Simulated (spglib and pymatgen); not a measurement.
# BiOF in P4/nmm

```cif
data_Bi2F2O2
_chemical_formula_sum 'Bi2 O2 F2'
_space_group_name_H-M_alt 'P4/nmm :1'
_space_group_IT_number 129
_space_group_name_Hall 'P 4ab 2ab -1ab'
_cell_length_a 3.73600
_cell_length_b 3.73600
_cell_length_c 6.18163
_cell_angle_alpha 90.000
_cell_angle_beta 90.000
_cell_angle_gamma 90.000
loop_
_space_group_symop_operation_xyz
  'x, y, z'
  '-y+1/2, x+1/2, z'
  '-x, -y, z'
  'y+1/2, -x+1/2, z'
  'x+1/2, -y+1/2, -z'
  '-y, -x, -z'
  '-x+1/2, y+1/2, -z'
  'y, x, -z'
  '-x+1/2, -y+1/2, -z'
  'y, -x, -z'
  'x+1/2, y+1/2, -z'
  '-y, x, -z'
  '-x, y, z'
  'y+1/2, x+1/2, z'
  'x, -y, z'
  '-y+1/2, -x+1/2, z'
loop_
_atom_site_label
_atom_site_type_symbol
_atom_site_symmetry_multiplicity
_atom_site_Wyckoff_symbol
_atom_site_fract_x
_atom_site_fract_y
_atom_site_fract_z
_atom_site_occupancy
Bi1 Bi 2 c 0.50000 0.00000 0.20956 1
O1 O 2 a 0.00000 0.00000 0.00000 1
F1 F 2 c 0.00000 0.50000 0.34981 1
```

Problem. Describe the stacking of atomic layers parallel to (100) and the surface mesh of an ideal cut.

Solution. Surface mesh 3.736 Å × 6.182 Å, angle 90.0°, area 23.09 Å². The stacking repeats (up to a lateral shift) every 3.736 Å. Layers (atoms within 0.1 Å grouped), per mesh:

```tsv
layer	height (Å)	atoms	gap to next (Å)
1	0.00	Bi F O	1.87
2	1.87	Bi F O	1.87
```

Structure: Materials Project mp-23074, relaxed with DFT. (spglib and pymatgen; tolerance 0.01 Å.)
